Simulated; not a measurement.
Input file of a DFT run on CmC with the program:

```yaml
crystal:
  lattice:
    - [0.0, 2.6551038027, 2.6551038027]
    - [2.6551038027, 0.0, 2.6551038027]
    - [2.6551038027, 2.6551038027, 0.0]
  atoms:
    - { symbol: Cm, position: [0.5, 0.5, 0.5], spin: 6.0 }
    - { symbol: C, position: [0.0, 0.0, 0.0] }
basis:
  ecutwfc: 420
  ecutrho_ratio: 4
kpoints:
  mp_grid: { grid: [5, 5, 5] }
hamiltonian:
  xc: pbe
  hubbard: { sites: [{ species: Cm, l: f, u_eff: 4.0 }] }
scf:
  occupations: { method: gaussian, width: 0.05 }
output:
  forces: true
  stress: true
  eigenvalues: true
  populations: true
  hubbard: { sites: [{ species: Cm, l: f }] }
magnetization:
  spin_polarized: true
```

The cell came from substitution into a structure type; whether the compound takes it is for experiment to say.

The output:

```
C: projections on atomic orbitals take those of the free atom [He] 2s2 2p2, of charge +0.00 (hamiltonian.pseudopotentials.projection_atoms); the dataset's partial waves leave at most 3.7e-9 of an orbital's norm unspanned inside its sphere
Pseudopotentials: kind: paw
Pseudopotential: Cm, paw, valence charge 18, recommended cutoff 420 eV (normal), Cm.paw
Pseudopotential: C, paw, valence charge 4, recommended cutoff 420 eV (normal), C.paw
Crystal: 2 atoms, lattice volume = 37.435 Å³
Basis set: ecut = 420 eV, 725 PW (Γ), exchange–correlation on 54×54×54 points (8 copies of the dense FFT grid, shifted against one another)
Bands: 18, of which v1, the nominal top of the filled ones, is band 11 counted from 1 (10 counted from 0)
Symmetry: 48 space group operations
Space group: Fm-3m (ITA 225), of the structure as read, at distance tolerance 3.3e-5 Å
Magnetic group: BNS 225.116 (UNI 1618), of the structure as read, at distance tolerance 3.3e-5 Å
k-points: 10 of 125
Initial density: superposition of atomic densities (chi_scale 0.1, normalization cell, long waves kept (reshape's long-wave potential 0.00 eV rms))
Starting moments: Σ|m| = 6 μB on 1 of 2 sites
Initial wavefunctions: pseudopotential atomic-orbital guess
Functional: x = pbe(κ = 0.804, μ = 0.21951), c = pbe(β = 0.06672)
```

```
SCF iter   1: F=—  HF=-16444.248293 eV  |F-HF|=—  |Δ(HF+E_count)|=         —  Δρ=3.14e-2 (↑1.49e-2 ↓3.14e-2)  dr2=1.02e0  dr2_m=5.12e-2  M=6.685 μB ∫|m|=7.158 μB
Mixer restart at iter 1: flushing history
SCF iter   2: F=—  HF=-16444.184644 eV  |F-HF|=—  |Δ(HF+E_count)|=   6.36e-2  Δρ=1.48e-2 (↑1.48e-2 ↓1.37e-2)  dr2=7.91e-2  dr2_m=3.23e-2  M=6.737 μB ∫|m|=7.211 μB
SCF iter   3: F=—  HF=-16444.235294 eV  |F-HF|=—  |Δ(HF+E_count)|=         —  Δρ=1.04e-2 (↑8.98e-3 ↓1.04e-2)  dr2=3.57e-2  dr2_m=1.70e-2  M=6.731 μB ∫|m|=7.248 μB
Mixer restart at iter 3: flushing history
SCF iter   4: F=—  HF=-16444.263303 eV  |F-HF|=—  |Δ(HF+E_count)|=   2.80e-2  Δρ=7.28e-3 (↑7.04e-3 ↓7.28e-3)  dr2=1.48e-2  dr2_m=1.03e-2  M=6.723 μB ∫|m|=7.279 μB
SCF iter   5: F=—  HF=-16444.300063 eV  |F-HF|=—  |Δ(HF+E_count)|=   3.68e-2  Δρ=5.85e-3 (↑1.77e-3 ↓5.85e-3)  dr2=2.04e-2  dr2_m=3.51e-3  M=6.607 μB ∫|m|=7.365 μB
SCF iter   6: F=—  HF=-16444.297065 eV  |F-HF|=—  |Δ(HF+E_count)|=   3.00e-3  Δρ=2.35e-3 (↑1.94e-3 ↓2.35e-3)  dr2=1.24e-4  dr2_m=1.55e-3  M=6.628 μB ∫|m|=7.373 μB
SCF iter   7: F=—  HF=-16444.300161 eV  |F-HF|=—  |Δ(HF+E_count)|=   3.10e-3  Δρ=8.24e-4 (↑8.24e-4 ↓3.98e-4)  dr2=1.14e-4  dr2_m=1.05e-4  M=6.553 μB ∫|m|=7.419 μB
SCF iter   8: F=—  HF=-16444.300213 eV  |F-HF|=—  |Δ(HF+E_count)|=   5.23e-5  Δρ=3.06e-4 (↑3.06e-4 ↓1.65e-4)  dr2=5.85e-5  dr2_m=8.83e-6  M=6.547 μB ∫|m|=7.429 μB
SCF iter   9: F=—  HF=-16444.300214 eV  |F-HF|=—  |Δ(HF+E_count)|=   1.38e-6  Δρ=9.11e-5 (↑9.11e-5 ↓7.81e-5)  dr2=4.26e-6  dr2_m=1.66e-6  M=6.547 μB ∫|m|=7.428 μB
SCF iter  10: F=—  HF=-16444.300219 eV  |F-HF|=—  |Δ(HF+E_count)|=   5.11e-6  Δρ=2.03e-5 (↑1.82e-5 ↓2.03e-5)  dr2=2.53e-7  dr2_m=7.32e-8  M=6.548 μB ∫|m|=7.427 μB
SCF iter  11: F=—  HF=-16444.300220 eV  |F-HF|=—  |Δ(HF+E_count)|=   3.69e-7  Δρ=3.98e-6 (↑3.98e-6 ↓3.70e-6)  dr2=1.34e-8  dr2_m=2.44e-9  M=6.547 μB ∫|m|=7.428 μB
SCF iter  12: F=-16444.300220 eV  HF=-16444.300220 eV  |F-HF|=6.48e-10  |Δ(HF+E_count)|=   2.73e-8  Δρ=1.62e-6 (↑1.62e-6 ↓1.28e-6)  dr2=1.39e-9  dr2_m=3.88e-10  M=6.547 μB ∫|m|=7.428 μB
```

```
SCF 1 converged in 12 iterations: F = -16444.300220 eV  dr2 = 1.39e-9
SCF converged after 12 iterations
Magnetization: 6.5475 μB (14.2737 up, 7.7263 down)
Absolute magnetization: 7.4275 μB (∫|ρ↑−ρ↓|, with the PAW one-centre terms)
Per-site moments (μB) at R_I (Å): [(6.59866, 1.09523), (-0.42427, 1.09523)]
Free energy (F): -16444.300220 eV
E sigma→0 (E₀):  -16444.299001 eV
Entropy (-TS):   -0.002437 eV (-1.219 meV/atom)
Fermi energy:    12.903121 eV
--- Forces (eV/Å), atoms counted from 1 ---
  atom   1  Cm     0.00000000     0.00000000     0.00000000
  atom   2  C      0.00000000     0.00000000     0.00000000
--- Stress (GPa, compression-positive) ---
       -5.489513       0.000000       0.000000
        0.000000      -5.489513       0.000000
        0.000000       0.000000      -5.489513
  P = ⅓ Tr σ = -5.4895 GPa (-54.895 kbar)
--- Löwdin populations: 2 sites ---
  site symbol       q [e]    m [muB]
     0     Cm     17.4874     7.0579
     1      C      4.4845    -0.5152
--- Occupation matrices: 1 shell (run DFT+U table (all-electron-ortho-atomic); ε = 5.76e-4) ---
  Cm0 f_5F up     Tr n = 6.9366  λ = 0.986 0.986 0.986 0.994 0.994 0.994 0.997
  Cm0 f_5F dn     Tr n = 0.0864  λ = 0.001 0.008 0.008 0.008 0.020 0.020 0.020
```

In short (PBE+U): pressure -5.5 GPa, gap on the mesh zero (metallic), site spin moments Cm 6.60; C -0.42 μB.

For elements this heavy, spin–orbit coupling would shift levels and gaps; it isn't included here. Site moments are of spin, integrated over atomic spheres. No antiparallel order was tried. The k-mesh is coarse, so small energy differences aren't converged.

Cost: the PBE+U single point behind this (2 atoms in its input) took 1.4 s on 4 threads (processor not recorded). The program was a development build.
